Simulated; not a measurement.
Pt:
```xyz
1
Lattice="0.0000 1.9590 1.9590 1.9590 0.0000 1.9590 1.9590 1.9590 0.0000" Properties=species:S:1:pos:R:3 pbc="T T T"
Pt     0.0000     0.0000     0.0000
```

Relaxed with PBEsol. Special points in fractions of this cell's reciprocal vectors: Γ (0.000, 0.000, 0.000); X (0.500, 0.000, 0.500); U (0.625, 0.250, 0.625); K (0.375, 0.375, 0.750); L (0.500, 0.500, 0.500); W (0.500, 0.250, 0.750).

### Question
List the band energies nearest the Fermi level at these points for the unnamed program at the PBEsol with spin–orbit coupling level (PAW).

### Answer
In eV from the Fermi level; about four levels below and three above (degenerate sets whole), none deeper than 8.9 eV; … stands for higher levels left out; points with the same levels are listed once.

```
k                    below                above
-  -----------------------  -------------------
Γ  -1.55 -1.55 -1.55 -1.55        14.46 14.46 …
X  -6.86 -6.86 -0.27 -0.27  0.05 0.05 1.03 1.03
U  -1.44 -1.44 -0.13 -0.13  5.50 5.50 6.56 6.56
L  -0.81 -0.81 -0.34 -0.34  0.32 0.32 5.81 5.81
W  -4.69 -4.69 -2.02 -2.02  0.46 0.46 6.98 6.98
```

Space group Fm-3m (fcc (Cu type)). The cell was relaxed with PBEsol under the symmetry of its start. The run is not spin-polarised.

Potentials: the earlier of the program's two PAW sets. The files were generated under PBE; for other functionals the program regenerates the frozen cores, and for LDA and PBEsol the local potential too.
